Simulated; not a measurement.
The cell below belongs to a search over invented structures; it isn't taken from experiment.

Input and command of a plane-wave DFT calculation:

```yaml
crystal:
  lattice:
    - [4.1311620912, 0.0, 0.0]
    - [0.0, 4.1311620912, 0.0]
    - [0.0, 0.0, 7.2905821983]
  atoms:
    - { symbol: W, position: [0.5, 0.5, 0.1791588972] }
    - { symbol: W, position: [0.5, 0.5, 0.8208411028] }
    - { symbol: Se, position: [0.0, 0.0, 0.5] }
    - { symbol: S, position: [0.0, 0.5, 0.0] }
    - { symbol: S, position: [0.5, 0.0, 0.0] }
    - { symbol: S, position: [0.5, 0.5, 0.5] }
basis:
  ecutwfc: 420
kpoints:
  mp_grid: { grid: [10, 10, 6] }
hamiltonian:
  xc: pbe
scf:
  occupations: { method: gaussian, width: 0.1 }
output:
  forces: true
  stress: true
  eigenvalues: true
  write_density: true
  write_potential: true
  elf: true
  volumetric_format: npy
relax:
  adjacent_minimum: "off"
  f_tol: 0.01
  max_steps: 80
  cell: { stress_tol: 0.05 }
```

```bash
dft run input.yaml --threads 1 --pin off --max-ram 2560MiB --backend cpu --events-out ev --progress --plain --runs-dir out
```

Processor: Intel(R) Xeon(R) Processor @ 2.50GHz (Skylake/Cascade Lake), 1 thread, on a host shared with other jobs.

Problem. How long does it run, and how much memory does it take?

Solution. About 9.3 min, peak memory 0.62 GiB. It solves 38 bands at 84 k points (after reduction by symmetry) with about 2393 plane waves (on the last cell), in 70 SCF iterations over 9 ionic steps.
